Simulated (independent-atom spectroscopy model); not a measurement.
**Neutron scattering length density of Li₂BPt₃**

Material: Li₂BPt₃, density 12.93 g/cm³ (from a DFT-relaxed cell). Calculated from tabulated bound coherent scattering lengths (real part) and cross sections, with absorption scaled as 1/v; nuclear scattering only.

Wavelength 4.75 Å.

```
Scattering length density                                : 3.87 × 10⁻⁶ Å⁻²
Absorption coefficient                                   : 31.7 cm⁻¹
Incoherent coefficient                                   : 0.0502 cm⁻¹
N × coherent cross section (no crystal structure)        : 0.500 cm⁻¹
1/e length, absorption and incoherent                    : 0.315 mm
X-ray scattering length density at Cu Kα (rₑNΣf₁, Henke) : 83.6 × 10⁻⁶ Å⁻²
```
